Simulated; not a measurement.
Mo2CCl2:
```
CELL_PARAMETERS angstrom
      3.12934     0.00000     0.00000
     -1.56467     2.71009     0.00000
      0.00000     0.00000    38.00000
ATOMIC_POSITIONS crystal
  Cl 0.00000 0.00000 0.42055
  Mo 0.66667 0.33333 0.46970
  C  0.00000 0.00000 0.50000
  Mo 0.33333 0.66667 0.53030
  Cl 0.00000 0.00000 0.57945
```
The layer is periodic in x and y and isolated along z.

Relaxed with PBE. Special points in fractions of this cell's reciprocal vectors: Γ (0.000, 0.000, 0.000); M (0.500, 0.000, 0.000); K (0.333, 0.333, 0.000).

Problem. List the band energies nearest the Fermi level at these points for DFT-PBE with PAW potentials.

Solution. In eV from the Fermi level; about four levels below and three above (degenerate sets whole), none deeper than 8.9 eV; points with the same levels are listed once.

```
k                          below           above
-  -----------------------------  --------------
Γ        -0.88 -0.88 -0.54 -0.54  1.15 1.15 2.17
M        -4.08 -3.81 -3.45 -3.23  0.75 0.93 1.02
K  -5.04 -5.04 -3.88 -1.62 -1.62  0.41 0.70 0.70
```

Space group P-3m1 (M2XT2 MXene (hcp sites)-type). The layer was typed in or built on a layer type; whether it exists free-standing was not checked. The cell was relaxed with PBE under the symmetry of its start; whether a distortion lowers the energy is not shown. The run is not spin-polarised. Spin–orbit coupling is left out wherever it is not named.

Potentials: the later of the program's two PAW sets.
